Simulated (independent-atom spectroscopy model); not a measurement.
**Angle-resolved photoemission from 0.77 nm ZnSe on Si**

Calculated: angle-resolved photoelectron peak ratio of a uniform film on a substrate, with effective attenuation lengths from TPP-2M inelastic mean free paths (nominal band gaps) corrected for elastic scattering by the single-scattering albedo, Dirac-Hartree-Slater cross sections, magic-angle geometry in the dipole approximation. Angles are from the surface normal. Film ZnSe (4.89 g/cm³) on Si (2.33 g/cm³), photon energy 1486.7 eV, peaks Zn 2p3/2 (film) and Si 2s (substrate).

Attenuation lengths: 0.905 nm for the film peak in the film, 2.13 nm for the substrate peak in the film and 2.75 nm in the substrate.

The ratio is R = R∞·[1 − exp(−d/(L_f cos θ))]/exp(−d/(L_s cos θ)), with L_f and L_s the first two lengths and R∞ = 2.663 the ratio of the bulk signals, which holds the third.

```
emission angle (°)  film/substrate ratio
                 0                  2.19
                10                  2.22
                20                  2.33
                30                  2.53
                40                  2.87
                45                  3.11
                50                  3.43
                55                  3.87
```
